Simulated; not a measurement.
SiO2:
```
CELL_PARAMETERS angstrom
     -4.94405     4.28113     2.56014
      4.94405    -4.28113     2.56014
      4.94405     4.28113    -2.56014
ATOMIC_POSITIONS crystal
  Si 0.14959 0.59227 0.74252
  Si 0.84974 0.40707 0.25748
  Si 0.14959 0.90707 0.05732
  Si 0.84974 0.09227 0.94268
  O  0.07862 0.35056 0.84673
  O  0.50382 0.23188 0.15327
  O  0.07862 0.73188 0.22806
  O  0.50382 0.85056 0.77194
  O  0.93709 0.93709 0.00000
  O  0.93709 0.43709 0.50000
  O  0.87748 0.22570 0.15178
  O  0.07391 0.72570 0.84822
```

Tensor components refer to the Cartesian frame of this cell.

Question: Give the proper piezoelectric stress tensor with relaxed ions from the unnamed program at the PBEsol level (PAW).

Answer: In C/m², rows x, y, z, Voigt columns; mesh uncertainty up to 0.00.
```
 0.00   0.00   0.00   0.00  -0.05   0.00
 0.00   0.00   0.00  -0.05   0.00   0.00
-0.18  -0.18   0.13   0.00   0.00   0.00
```

The elastic tensor of the same run (GPa):

|  | 1 | 2 | 3 | 4 | 5 | 6 |
|---|---|---|---|---|---|---|
| 1 | 59.8 | 51.5 | -0.1 | 0.0 | 0.0 | 0.0 |
| 2 | 51.5 | 66.3 | -14.2 | 0.0 | 0.0 | 0.0 |
| 3 | -0.1 | -14.2 | 59.5 | 0.0 | 0.0 | 0.0 |
| 4 | 0.0 | 0.0 | 0.0 | 10.7 | 0.0 | 0.0 |
| 5 | 0.0 | 0.0 | 0.0 | 0.0 | 19.3 | 0.0 |
| 6 | 0.0 | 0.0 | 0.0 | 0.0 | 0.0 | 45.6 |

Question: Convert to strain constants d = e·S.

Answer: In pC/N:
```
 0.0   0.0   0.0   0.0  -2.5   0.0
 0.0   0.0   0.0  -4.4   0.0   0.0
-3.6   0.6   2.3   0.0   0.0   0.0
```

Space group Ima2. The first step of the workflow began from a Materials Project structure, measured or hypothetical; the Crystallography Open Database copy checked does not list it. It is not the phase usual at ambient conditions (space group No. 92, 152, 154). The cell was relaxed with PBEsol under the symmetry of its start; whether a distortion lowers the energy is not shown. Signs of piezoelectric constants follow the polarity of the cell as given.

Potentials: the earlier of the program's two PAW sets. The files were generated under PBE; for other functionals the program regenerates the frozen cores, and for LDA and PBEsol the local potential too.
